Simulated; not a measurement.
B:
```yaml
crystal:
  lattice:
    - [2.42045, 1.39745, 4.13137]
    - [-2.42045, 1.39745, 4.13137]
    - [0.00000, -2.79489, 4.13137]
  atoms:
    - { symbol: B, position: [0.01047, 0.65430, 0.01047] }
    - { symbol: B, position: [0.98953, 0.34570, 0.98953] }
    - { symbol: B, position: [0.01047, 0.01047, 0.65430] }
    - { symbol: B, position: [0.98953, 0.98953, 0.34570] }
    - { symbol: B, position: [0.65430, 0.01047, 0.01047] }
    - { symbol: B, position: [0.34570, 0.98953, 0.98953] }
    - { symbol: B, position: [0.22148, 0.62998, 0.22148] }
    - { symbol: B, position: [0.77852, 0.37002, 0.77852] }
    - { symbol: B, position: [0.22148, 0.22148, 0.62998] }
    - { symbol: B, position: [0.77852, 0.77852, 0.37002] }
    - { symbol: B, position: [0.62998, 0.22148, 0.22148] }
    - { symbol: B, position: [0.37002, 0.77852, 0.77852] }
```

Relaxed with LDA. Special points in fractions of this cell's reciprocal vectors: Γ (0.000, 0.000, 0.000); T (0.500, 0.500, 0.500); H2 (0.757, 0.243, 0.500); H0 (0.500, -0.243, 0.243); L (0.500, 0.000, 0.000); S0 (0.371, -0.371, 0.000); S2 (0.629, 0.000, 0.371); F (0.500, 0.000, 0.500).

**Question.** List the band energies nearest the valence-band maximum at these points for the unnamed program at the LDA level (PAW).

**Answer.** In eV from the valence-band maximum; about four levels below and three above (degenerate sets whole), none deeper than 8.9 eV; points with the same levels are listed once.

```tsv
k	below	above
Γ	-1.46 -0.79 -0.79 -0.36	1.37 4.66 4.66
T	-3.09 -1.95 -1.95 0.00	2.61 2.84 2.84
H2	-2.50 -2.30 -1.94 -1.75	1.74 2.71 3.17
L	-2.78 -1.94 -1.75 -0.53	1.95 3.38 3.65
S0	-2.80 -2.32 -2.07 -1.68	1.88 2.23 3.22
F	-3.04 -2.57 -2.18 -1.89	1.50 2.70 2.98
```

Space group R-3m (α-B12). Symmetry was held in the LDA relaxation.

Potentials: the later of the program's two PAW sets.
